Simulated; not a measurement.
FeS$_{2}$ (marcasite type, space group Pnnm)

```
CELL_PARAMETERS angstrom
      4.43883     0.00000     0.00000
      0.00000     5.40942     0.00000
      0.00000     0.00000     3.38966
ATOMIC_POSITIONS crystal
  Fe 0.00000 0.00000 0.00000
  Fe 0.50000 0.50000 0.50000
  S  0.20628 0.37517 0.00000
  S  0.70628 0.12483 0.50000
  S  0.29372 0.87517 0.50000
  S  0.79372 0.62483 0.00000
```

In each cell atom 3 (S, nearest neighbour Fe at 2.226 Å; its periodic images, 3.4 Å or more away, move with it) moves by s·(1.000, 0.000, 0.000) (along Cartesian x), the rest being held.

Level of theory: PBE (plane waves to 420 eV, PAW, scalar-relativistic). k mesh 6×5×8 (Γ-centred), Fermi-Dirac smearing 0.05 eV. Energies are smeared free energies. As the smearing reaches across the gap at some points, energies and forces of such displacements shift with the k mesh and the smearing. FeS2 is run without spin polarisation. FeS2 was relaxed with its symmetry unable to fall. Relaxed FeS2 has the space group of a phase filed in the COD or a table of measured cells, and wasn't matched to it further. ΔE is measured from the undisplaced structure. The last digit holds for this mesh only.

```json
[
 {"s (Å)": "-0.670", "ΔE (meV/cell)": "3247.6"},
 {"s (Å)": "-0.536", "ΔE (meV/cell)": "1997.5"},
 {"s (Å)": "-0.402", "ΔE (meV/cell)": "1087.6"},
 {"s (Å)": "-0.268", "ΔE (meV/cell)": "withheld"},
 {"s (Å)": "-0.134", "ΔE (meV/cell)": "116.8"},
 {"s (Å)": "0.000", "ΔE (meV/cell)": "0.0"},
 {"s (Å)": "0.134", "ΔE (meV/cell)": "116.5"},
 {"s (Å)": "0.268", "ΔE (meV/cell)": "465.1"},
 {"s (Å)": "0.402", "ΔE (meV/cell)": "1036.5"},
 {"s (Å)": "0.536", "ΔE (meV/cell)": "1802.1"},
 {"s (Å)": "0.670", "ΔE (meV/cell)": "2707.0"}
]
```

### Question
Fit a polynomial form (powers 2, 3, 4) to the given rows and predict ΔE at s = -0.268.

### Answer
Least squares on the 10 given rows: ΔE = (6568)·s² + (-827.0)·s³ + (142.8)·s⁴, in meV/cell with s in Å; root-mean-square residual 20.93 meV/cell. At -0.268 the fit gives 488.4 meV/cell; the calculation gives 472.7 meV/cell, so the interpolation is off by 15.7 (+3.3 %). The quadratic term alone would give 471.7 meV/cell.

(A displaced cell: forces are minus the slopes of the energy, force constants its curvatures, and phonons follow from these.)
